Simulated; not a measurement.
Relaxed-ion elastic tensor of AlN (zinc blende, F-43m) in GPa (Voigt order), DFT-PBEsol with PAW potentials; density 3.25 g/cm³, 10.48 Å³ per atom.

```
286  158  158  0.0  0.0  0.0
158  286  158  0.0  0.0  0.0
158  158  286  0.0  0.0  0.0
0.0  0.0  0.0  179  0.0  0.0
0.0  0.0  0.0  0.0  179  0.0
0.0  0.0  0.0  0.0  0.0  179
```

**Question.** Is the crystal mechanically stable?

**Answer.** Yes: the smallest eigenvalue of C is 129 GPa.

**Question.** Work out the Voigt, Reuss and Hill averages.

**Answer.** K_V = 201, K_R = 201, K_H = 201; G_V = 133, G_R = 105, G_H = 119 GPa.

**Question.** Give Young's modulus, Poisson's ratio, Pugh's ratio and the universal anisotropy index.

**Answer.** E = 9KG/(3K + G) = 298 GPa; ν = 0.25; K/G = 1.69 (near the Pugh limit of 1.75, no verdict); A_U = 5G_V/G_R + K_V/K_R − 6 = 1.37.

**Question.** Estimate the sound speeds and the Debye temperature.

**Answer.** v_l = √((K + 4G/3)/ρ) = 10500 m/s, v_t = √(G/ρ) = 6050 m/s, mean 6720 m/s; Θ = (h/k)(3n/4πV)^(1/3) v_m = 914 K.

**Question.** Give the Zener ratio and Young's modulus along [100], [110] and [111].

**Answer.** A = 2C44/(C11 − C12) = 2.78; 1/E = S11 − 2(S11 − S12 − S44/2)Γ with Γ = 0, 1/4, 1/3 gives 174, 308, 414 GPa.

**Question.** Solve the Christoffel equation for the three sound speeds along [100], [110], [111].

**Answer.** Eigenvalues of C_ijkl n_j n_l equal ρv² (piezoelectric stiffening left out). In km/s, slowest first: [100] 7.43, 7.43, 9.39; [110] 4.45, 7.43, 11.12; [111] 5.62, 5.62, 11.64.

The cell was relaxed with PBEsol under the symmetry of its start.

Potentials: the earlier of the program's two PAW sets. The files were generated under PBE; for other functionals the program regenerates the frozen cores, and for LDA and PBEsol the local potential too.
